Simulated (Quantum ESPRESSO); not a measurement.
Band energies of WTe$_{2}$

```
CELL_PARAMETERS angstrom
      3.49941     0.00000     0.00000
     -1.74970     3.03058     0.00000
      0.00000     0.00000    13.73039
ATOMIC_POSITIONS crystal
  Te 0.33333 0.66667 0.88299
  Te 0.66667 0.33333 0.11701
  Te 0.66667 0.33333 0.38299
  Te 0.33333 0.66667 0.61701
  W  0.33333 0.66667 0.25000
  W  0.66667 0.33333 0.75000
```

PBE (Quantum ESPRESSO, PseudoDojo norm-conserving, 82 Ry, scalar-relativistic); path ΓMKΓALHA,LM,KH; energies in eV from the valence-band maximum.

```
k (1/Å)  point  band 42  band 43  band 44  band 45  band 46  band 47  band 48  band 49
-------  -----  -------  -------  -------  -------  -------  -------  -------  -------
0.00         Γ    -1.02    -0.96    -0.96    -0.41    -0.02     2.92     2.92     3.08
0.21              -1.17    -1.17    -1.09    -0.24    -0.20     2.54     2.54     2.62
0.41              -1.50    -1.41    -1.14    -0.76    -0.69     1.51     2.03     2.16
0.83              -1.78    -1.56    -1.22    -0.89    -0.56     1.51     1.65     1.80
1.04         M    -2.06    -1.33    -1.19    -0.82    -0.42     1.69     1.74     1.74
1.44              -3.11    -2.10    -1.85    -0.60    -0.20     1.33     1.39     1.40
1.64         K    -3.41    -1.99    -1.99    -0.38     0.00     1.07     1.07     1.11
1.98              -2.78    -1.80    -1.62    -0.72    -0.51     0.91     1.54     1.92
2.15              -2.22    -1.42    -1.32    -0.79    -0.60     0.68     1.58     1.72
2.49              -1.62    -1.15    -1.11    -0.51    -0.35     1.80     2.13     2.27
2.66              -1.18    -1.12    -1.02    -0.23    -0.14     2.63     2.69     2.73
2.83         Γ    -1.02    -0.96    -0.96    -0.41    -0.02     2.92     2.92     3.08
2.83         A    -0.99    -0.99    -0.99    -0.12    -0.12     2.95     2.95     2.95
3.00              -1.14    -1.09    -1.09    -0.17    -0.17     2.63     2.63     2.83
3.35              -1.71    -1.24    -1.24    -1.04    -1.04     1.59     1.59     2.08
3.52              -2.01    -1.30    -1.30    -0.91    -0.91     1.56     1.56     1.79
3.87         L    -2.20    -1.22    -1.22    -0.62    -0.62     1.71     1.71     2.02
4.07              -2.20    -1.96    -1.96    -0.57    -0.57     1.68     1.68     2.03
4.47         H    -2.93    -2.25    -2.25    -0.24    -0.24     1.07     1.07     1.73
4.62              -2.93    -2.18    -2.18    -0.38    -0.38     1.26     1.26     1.80
4.92              -2.52    -1.62    -1.62    -0.67    -0.67     1.11     1.11     1.92
5.07              -1.91    -1.34    -1.34    -0.75    -0.75     1.16     1.16     1.90
5.37              -1.54    -1.15    -1.15    -0.37    -0.37     2.17     2.17     2.41
5.51              -1.12    -1.06    -1.06    -0.15    -0.15     2.69     2.69     2.87
5.66         A    -0.99    -0.99    -0.99    -0.12    -0.12     2.95     2.95     2.95
5.66         L    -2.20    -1.22    -1.22    -0.62    -0.62     1.71     1.71     2.02
5.89         M    -2.06    -1.33    -1.19    -0.82    -0.42     1.69     1.74     1.74
5.89         K    -3.41    -1.99    -1.99    -0.38     0.00     1.07     1.07     1.11
6.12         H    -2.93    -2.25    -2.25    -0.24    -0.24     1.07     1.07     1.73
```

The PBE gap is indirect, 0.68 eV, from K to 43 % of the way from K to Γ; the smallest direct gap is 1.07 eV.

Without spin-orbit coupling, band edges of such heavy elements can be off by tenths of an eV.

Geometry relaxed with PBE+D3(BJ).

The structure is a Materials Project entry; no match was found in the copy of COD used, and its stability was not checked.
